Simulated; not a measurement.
Monolayer ScN4Si2 (MA2Z4 (octahedral core, outer Z over the far inner Z)-type, P-3m1 in the vacuum cell, 7 atoms) under equal strain ε along x and y, atoms relaxed, plane-wave PAW PBE. Strained cells keep size and symmetry, so buckling is not allowed; words on stability below refer to the unstrained layer.

```csv
ε (%),tension xx (N/m)
-4,-24.43
-2,-11.21
0,0.00
2,?
4,15.66
```

Question: Fit the shown tensions and predict the withheld one.

Answer: A parabola gives σ = -0.04 + 501.5ε + (-2720)ε² N/m, whose slope estimates C11 + C12. At ε = 0.02 that is 8.90 N/m. The run itself gave 8.99 N/m.

The layer was typed in or built on a layer type; whether it exists free-standing was not checked. The PBE relaxation kept the symmetry of its start; its stability against distortions is not shown here. The workflow began spin-polarised and lost its moments. The cell computed holds one Sc atom, so antiferromagnetic order between Sc atoms was not within reach.

Potentials: the later of the program's two PAW sets.
